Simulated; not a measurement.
Relaxed-ion elastic tensor of CaTiO3 in space group R3c (No. 161; Ca on 6a, Ti on 6a, O on 18b) in GPa (Voigt order), the unnamed program at the PBEsol level (PAW); density 4.02 g/cm³, 11.22 Å³ per atom.

```
  317    134   80.7   19.3    0.0    0.0
  134    317   80.7  -19.3    0.0    0.0
 80.7   80.7    192    0.0    0.0    0.0
 19.3  -19.3    0.0   64.2    0.0    0.0
  0.0    0.0    0.0    0.0   64.2   19.3
  0.0    0.0    0.0    0.0   19.3   91.5
```

Problem. Is the crystal mechanically stable?

Solution. Yes: the smallest eigenvalue of C is 54.3 GPa.

Problem. Work out the Voigt, Reuss and Hill averages.

Solution. K_V = 158, K_R = 144, K_H = 151; G_V = 79.4, G_R = 72.0, G_H = 75.7 GPa.

Problem. Give Young's modulus, Poisson's ratio, Pugh's ratio and the universal anisotropy index.

Solution. E = 9KG/(3K + G) = 194 GPa; ν = 0.28; K/G = 1.99 (ductile by the Pugh limit of 1.75); A_U = 5G_V/G_R + K_V/K_R − 6 = 0.61.

Problem. Estimate the sound speeds and the Debye temperature.

Solution. v_l = √((K + 4G/3)/ρ) = 7900 m/s, v_t = √(G/ρ) = 4340 m/s, mean 4830 m/s; Θ = (h/k)(3n/4πV)^(1/3) v_m = 643 K.

Problem. Solve the Christoffel equation for the three sound speeds along x, y, z.

Solution. Eigenvalues of C_ijkl n_j n_l equal ρv² (piezoelectric stiffening left out). In km/s, slowest first: x 3.67, 5.02, 8.88; y 3.95, 4.77, 8.90; z 4.00, 4.00, 6.90.

Problem. How much does each axis shrink under pressure?

Solution. Linear compressibilities β_i = Σ_j S_ij (j = 1 to 3): x 1.5, y 1.5, z 3.9 per TPa.

The start of the workflow was typed in or built on a structure type; neither database checked (COD, Materials Project) lists it. COD files the formula under space group No. 11, 62, 65, 140, 221. Whether it is the stable phase at ambient conditions was not checked. Symmetry was held in the PBEsol relaxation; whether a distortion lowers the energy is not shown. The workflow began spin-polarised and lost its moments.

Potentials: the earlier of the program's two PAW sets. The files were generated under PBE; for other functionals the program regenerates the frozen cores, and for LDA and PBEsol the local potential too.
